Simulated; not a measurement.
When a metal or semiconductor film converts to its oxide, the product takes more or less room than the layer it consumed. Under 1 the scale is porous; far over 2 it tends to buckle or spall.

The yardstick is sapphire. A film 2 nm thick converts fully, free to grow only along its normal.

Levels of theory: volume per atom: r²SCAN, relaxed cell; the element's atomic volume: r²SCAN, the element in its room-temperature structure; ΔH_f: r²SCAN, 0 K, against the elements in the same set-up, no fitted corrections.

Started from generated or typed cells, with no claim that the phase is known: Al2O3 (bixbyite). No claim is made that these are known or stable phases: SiO2 (P6₃22, hP12). Over 15 meV/atom above the lowest phase of their formula at hand: Al2O3 (bixbyite) (40 meV/atom, r²SCAN). Known as high-pressure phases, here at zero pressure: TiO2 (Pbcn, oP12). Spin–orbit coupling is left out unless named. ΔH_f counts from the lowest computed solid of each element, oxygen or nitrogen as a molecular crystal: Al (Fm-3m), O (C2/m, antiferromagnetic), Si (Fd-3m), Ti (P6/mmm).

| crystal | V (Å³/atom) | atoms per host atom | V of the element (Å³/atom) | ΔH_f (eV/atom) |
|---|---|---|---|---|
| TiO2 (Pbcn, oP12) | 10.22 | 3.000 | 17.31 | −3.291 |
| sapphire (α-Al2O3), reference | 8.50 | 2.500 | 15.90 | −3.285 |
| Al2O3 (bixbyite) | 8.77 | 2.500 | 15.90 | −3.245 |
| SiO2 (P6₃22, hP12) | 15.68 | 3.000 | 20.17 | −2.982 |

Working rules: volume per host atom = V × atoms per host atom; ratio = product volume per host atom/element's volume; thickness = start × ratio.

**Question.** Work out product volume per host atom, Pilling–Bedworth ratio and final thickness for Al2O3 (bixbyite).

**Answer.** 
- product volume per host atom: 8.77 × 2.500 = 21.925 Å³
- Pilling–Bedworth ratio: 21.925/15.90 = 1.379
- final thickness: 2 × 1.379 = 2.8 nm

**Question.** Which order results for Pilling–Bedworth ratio (lowest first)?

**Answer.** The same steps for every row:

```tsv
crystal	product volume per host atom (Å³)	Pilling–Bedworth ratio	final thickness (nm)
TiO2 (Pbcn, oP12)	30.660	1.771	3.5
sapphire (α-Al2O3), reference	21.250	1.336	2.7
Al2O3 (bixbyite)	21.925	1.379	2.8
SiO2 (P6₃22, hP12)	47.040	2.332	4.7
```

In order of Pilling–Bedworth ratio, lowest first: sapphire (1.336 ± 0.044) ≈ Al2O3 (bixbyite) (1.379 ± 0.046), TiO2 (Pbcn, oP12) (1.771 ± 0.059), SiO2 (P6₃22, hP12) (2.332 ± 0.077). The ± follows from allowances picked for this note (volume per atom 1 %, element's atomic volume 1 %, 3 % for the model), carried to first order and added in quadrature; ≈ joins neighbours closer than their two ± added in quadrature. Both Al2O3 rows share the volume of Al, so its allowance cancels between them and their order follows from V alone.

Under 1: none. From 1 to 2: TiO2 (Pbcn, oP12), sapphire, Al2O3 (bixbyite). Over 2: SiO2 (P6₃22, hP12).

Grown layers are often amorphous and less dense than the compact crystals of the same oxide (thermal SiO2 exceeds the quartz figure). The SiO2 row here is an open framework, itself roomier than quartz. Phases over 50 meV/atom above the lowest one at hand were not drawn (by r²SCAN where it compared them, else by the largest value; a layered or molecular lowest phase counts only with a dispersion term); other phases could lie lower still. Each row is the phase named, which need not be the stable one under ambient conditions. The rows are a sample and no shortlist: familiar crystals first, some related and some not, whatever their agreement with measurement; tables with many equal figures were not kept. Limits of the draw: ΔH_f under −0.1 eV/atom, no layered crystals; for ΔH_f, runs without a dispersion term, no Mn, and elements whose lowest cell is their usual one, except Ti: r²SCAN puts its P6/mmm (omega) cell below the usual hcp one, so ΔH_f counts from P6/mmm while the volume of Ti is that of hcp. As a rule kept out of such tables: 4f compounds, open-shell compounds run without a Hubbard term, cells found unstable in the tests at hand, cells close to a higher symmetry, and runs set to a pressure or over 12 % in volume from the crystal's fullest run.
